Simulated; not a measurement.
Ga₂S₃:
```
CELL_PARAMETERS angstrom
      5.56096     3.19629     0.00000
     -5.56096     3.19629     0.00000
     -3.60972     0.00000     6.00209
ATOMIC_POSITIONS crystal
  Ga 0.86413 0.26958 0.38063
  Ga 0.73042 0.13587 0.88063
  Ga 0.55319 0.64033 0.37164
  Ga 0.35967 0.44681 0.87164
  S  0.56305 0.24436 0.49491
  S  0.75564 0.43695 0.99491
  S  0.23899 0.59390 0.48687
  S  0.40610 0.76101 0.98687
  S  0.08986 0.08304 0.01693
  S  0.91696 0.91014 0.51693
```

Relaxed with PBEsol. Independent-particle spectrum: no excitons, no local fields, no scissors shift; 0.1 eV broadening; ε₁ of the summed bands alone.

Q: Tabulate the dielectric function from the unnamed program at the PBEsol level (PAW).

A: 

| E (eV) | ε₁ xx | ε₂ xx | ε₁ yy | ε₂ yy | ε₁ zz | ε₂ zz |
|---|---|---|---|---|---|---|
| 0.0 | 6.92 | 0.00 | 7.03 | 0.00 | 7.08 | 0.00 |
| 0.4 | 6.96 | 0.00 | 7.07 | 0.00 | 7.12 | 0.00 |
| 0.8 | 7.07 | 0.00 | 7.19 | 0.00 | 7.25 | 0.00 |
| 1.2 | 7.29 | 0.00 | 7.40 | 0.00 | 7.49 | 0.00 |
| 1.6 | 7.65 | 0.00 | 7.76 | 0.00 | 7.97 | 0.00 |
| 2.0 | 8.18 | 0.16 | 8.37 | 0.02 | 8.51 | 0.61 |
| 2.4 | 9.09 | 0.32 | 9.57 | 0.60 | 8.90 | 0.90 |
| 2.8 | 9.83 | 1.43 | 9.74 | 1.60 | 9.12 | 1.49 |
| 3.2 | 10.86 | 2.30 | 10.40 | 2.49 | 10.51 | 1.92 |
| 3.6 | 10.82 | 5.30 | 11.97 | 4.12 | 10.60 | 3.70 |
| 4.0 | 10.36 | 6.67 | 11.01 | 6.59 | 11.43 | 5.01 |
| 4.4 | 8.34 | 8.10 | 9.71 | 10.07 | 12.55 | 7.58 |
| 4.8 | 6.85 | 8.14 | 6.45 | 9.88 | 7.99 | 13.29 |
| 5.2 | 7.09 | 8.05 | 5.99 | 8.98 | 3.33 | 12.38 |
| 5.6 | 6.55 | 10.43 | 5.26 | 11.09 | 2.00 | 9.88 |
| 6.0 | 2.63 | 11.41 | 1.16 | 10.60 | 2.44 | 8.67 |
| 6.4 | 1.42 | 10.30 | 0.47 | 9.21 | 2.31 | 10.07 |
| 6.8 | -0.99 | 9.89 | -0.04 | 8.26 | -0.95 | 9.94 |
| 7.2 | -1.72 | 7.91 | -0.99 | 8.44 | -1.55 | 8.01 |
| 7.6 | -2.05 | 6.91 | -1.91 | 7.05 | -2.15 | 6.91 |
| 8.0 | -2.29 | 5.88 | -2.33 | 5.99 | -2.32 | 5.74 |
| 8.4 | -2.26 | 4.90 | -2.24 | 5.13 | -2.69 | 5.25 |
| 8.8 | -2.21 | 3.97 | -2.07 | 4.40 | -2.21 | 4.03 |
| 9.2 | -1.81 | 3.71 | -2.14 | 4.31 | -2.01 | 3.63 |
| 9.6 | -1.76 | 3.71 | -2.33 | 3.57 | -2.22 | 3.52 |
| 10.0 | -2.16 | 3.49 | -2.24 | 2.98 | -2.08 | 2.94 |
| 10.4 | -2.23 | 2.72 | -2.06 | 2.58 | -2.02 | 2.79 |
| 10.8 | -2.03 | 2.35 | -1.78 | 2.34 | -1.95 | 2.32 |
| 11.2 | -1.94 | 1.99 | -1.90 | 1.98 | -1.96 | 1.86 |
| 11.6 | -1.82 | 1.66 | -1.69 | 1.72 | -1.75 | 1.59 |
| 12.0 | -1.62 | 1.35 | -1.59 | 1.47 | -1.61 | 1.29 |

Q: From ε at 3.7 eV (xx: 10.35 + 5.50i), find n, k, the normal reflectivity and the absorption coefficient.

A: n = 3.32, k = 0.828, R = 31 %, α = 2kE/ħc = 310000 cm⁻¹.

With all bands, ε∞ without local fields is 6.98 (xx), 7.09 (yy), 7.14 (zz). DFPT, with local fields, gives 6.17 (xx), 6.28 (yy), 6.44 (zz).

Space group Cc. The first step of the workflow began from a Materials Project structure, measured or hypothetical; the Crystallography Open Database files this formula in space group No. 9, but the cells were not matched. Whether it is the stable phase at ambient conditions was not checked. Symmetry was held in the PBEsol relaxation; whether a distortion lowers the energy is not shown. Scalar-relativistic: spin–orbit coupling is off unless named, which matters more the heavier the elements.

Potentials: the later of the program's two PAW sets.
